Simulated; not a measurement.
CdS:
```
CdS
1.0
    4.19660     0.00000     0.00000
   -2.09830     3.63437     0.00000
    0.00000     0.00000     6.82843
Cd S
2 2
Direct
  0.66667   0.33333   0.00089
  0.33333   0.66667   0.50089
  0.66667   0.33333   0.62431
  0.33333   0.66667   0.12431
```

Relaxed with PBE.

### Question
Give charges and volumes of the independent atoms from Bader basins, with the unnamed program at the PBE level (PAW).

### Answer


```
atom  Bader charge (e)  Bader volume (Å³)
----  ----------------  -----------------
Cd1              +0.86               21.9
S3               -0.86               30.2
```

Space group P6_3mc (wurtzite). The cell was relaxed with PBE under the symmetry of its start; phonons on a q-mesh show no instability.

Potentials: the later of the program's two PAW sets.
